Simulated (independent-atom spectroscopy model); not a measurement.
Calculated: angle-resolved photoelectron peak ratio of a uniform film on a substrate, with effective attenuation lengths from TPP-2M inelastic mean free paths (nominal band gaps) corrected for elastic scattering by the single-scattering albedo, Dirac-Hartree-Slater cross sections, magic-angle geometry in the dipole approximation. Angles are from the surface normal. Film CaF₂ (3.16 g/cm³) on Al₂O₃ (3.95 g/cm³), photon energy 9251.7 eV, peaks Ca 1s (film) and Al 1s (substrate).

Attenuation lengths: 10.7 nm for the film peak in the film, 15.0 nm for the substrate peak in the film and 12.7 nm in the substrate.

Question: The model is R = R∞·[1 − exp(−d/(L_f cos θ))]/exp(−d/(L_s cos θ)), with L_f and L_s the lengths of the film and substrate peaks in the film, and R∞ = 2.268 the ratio of the two bulk signals. How thick is the film?

| emission angle (°) | film/substrate ratio |
| --- | --- |
| 0 | 3.40 |
| 10 | 3.48 |
| 20 | 3.70 |
| 30 | 4.15 |
| 40 | 4.95 |
| 45 | 5.59 |
| 50 | 6.49 |
| 55 | 7.85 |

Answer: d = 12 nm. At normal emission 1 − exp(−d/L_f) = 0.675 and exp(−d/L_s) = 0.450, which gives R ≈ 3.40.
